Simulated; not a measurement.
# NaLiC₃ and its competing phases

Computed with DFT PBE, scalar-relativistic, plane waves, PAW. All cells share a 420 eV cutoff and Γ-centred k meshes spaced at most about 0.3 Å⁻¹ (about 0.25 or finer for metals, 2π included). No spin polarisation.

Energies over the elements count from the elements' standard structures at the same level, with no fitted energy shifts.

These are static total energies at zero pressure. In LiC6 P6/mmm an odd number of electrons in the primitive cell allows no gap without spin; a larger cell or a magnetic state could open one. The reference form of C is held partly by dispersion forces, which this level lacks.

The competitors are the elements and 6 reference phases of this chemical system (from databases or known types: LiC, LiC12, LiC6, Na3Li, NaC, NaLi3), relaxed at the same level; other known phases may be missing.

The candidate was reached from: random cell.

Space group P2 (No. 3). a = 3.914 Å, b = 6.529 Å, c = 3.935 Å, α = 90.00°, β = 119.49°, γ = 90.00°
```tsv
atom	site	symmetry	x	y	z
Na	1d	2	0.5000	0.5538	0.5000
Li	1b	2	0.0000	0.0326	0.5000
C	1c	2	0.5000	0.2273	0.0000
C	2e	1	0.8298	0.2329	0.9923
```

Q: Is it stable, and against what?

A: Not stable. Its formation energy is 0.399 eV/atom. The lowest competing mixture at this composition is this:

```json
{"phase": "Na", "space group": "-", "source": "element", "share of atoms": "0.2000", "ΔE_f (eV/atom)": "-0.0014"}
{"phase": "Li", "space group": "-", "source": "element", "share of atoms": "0.1000", "ΔE_f (eV/atom)": "-0.0036"}
{"phase": "LiC6", "space group": "P6/mmm (No. 191)", "source": "Materials Project", "share of atoms": "0.7000", "ΔE_f (eV/atom)": "-0.009"}
```

The lowest database cells of Na (-0.0014) and Li (-0.0036) lie slightly below the reference, hence the non-zero entries.

The mixture lies at -0.007 eV/atom, and the candidate lies 0.41 eV/atom above it. The candidate matches no cell in the subsets of the Crystallography Open Database and the Materials Project at hand. The margin is far too high for a likely synthesis. It holds C–C chains (shortest 1.30 Å).
